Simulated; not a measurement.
Values for one crystal, relaxed and computed with an electronic-structure code at the LDA level (PAW); other levels are named.

- Volume per atom = 13.79 Å³
- Band gap = 2.83 eV (indirect)
- Smallest direct gap on the standard path = 5.49 eV
- Zone-centre stability = no imaginary mode at Γ
- Dynamical stability on the path = stable (no imaginary branch)
- Zero-point energy = 77.4 meV/atom
- Mechanical stability = stable (all eigenvalues of C positive)

Q: Which of these materials gives this?
A. BeS, zinc blende
B. AlAs, zinc blende
C. MoS2, R3m (Mo on 3a, S on 3a, S on 3a)
D. ZnSe, zinc blende

A: A, BeS, zinc blende

Space group F-43m (zinc blende). The cell was relaxed with LDA under the symmetry of its start.

Potentials: the earlier of the program's two PAW sets. The files were generated under PBE; for other functionals the program regenerates the frozen cores, and for LDA and PBEsol the local potential too.
